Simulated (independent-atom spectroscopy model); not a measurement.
Calculated thin-foil intensities (RBEB ionisation, xraylib yields and rates) for an ideal detector. Only a fixed set of main lines is modelled (Kα, Kβ; from Sc Lℓ, Lη, Lα, Lβ1-4,6,15, Lγ1-3; from Gd Mα and Mβ, which are rough), and Siegbahn partners within 80 eV are merged at their weighted mean. Lines under 0.5 % are left out. Conditions: 200 keV beam, spectrum up to 10 keV.

Question: Every element of the compound shows at least one peak. Which elements are present, and in what ratio?

| energy (keV) | relative intensity |
| --- | --- |
| 0.677 | 100.0 |
| 0.957 | 1.4 |
| 0.984 | 0.59 |
| 1.098 | 27.5 |
| 1.125 | 12.5 |
| 1.193 | 1.5 |
| 1.482 | 3.7 |
| 1.542 | 1.4 |
| 1.694 | 90.4 |
| 1.752 | 38.7 |
| 1.775 | 0.50 |
| 1.823 | 5.3 |
| 2.051 | 0.60 |
| 9.243 | 25.4 |

In this model the signal per atom, relative to the largest, is 0.553 for the peak at 0.677, 0.914 for the peak at 1.098, 1.00 for the peak at 1.694.

Answer: Rb₃GaF₆. Assignments: 0.677 F Kα1,2, 0.957 Ga Lℓ, 0.984 Ga Lη, 1.098 Ga Lα1,2, 1.125 Ga Lβ1, 1.193 Ga Lβ3,4, 1.482 Rb Lℓ, 1.542 Rb Lη, 1.694 Rb Lα1,2, 1.752 Rb Lβ1, 1.775 Rb Lβ6, 1.823 Rb Lβ3,4, 2.051 Rb Lγ2,3, 9.243 Ga Kα1,2. Intensity over signal per atom gives F 100.0/0.553 ≈ 180, Ga 27.5/0.914 ≈ 30, Rb 90.4/1.00 ≈ 90, in the ratio 6 : 1 : 3.
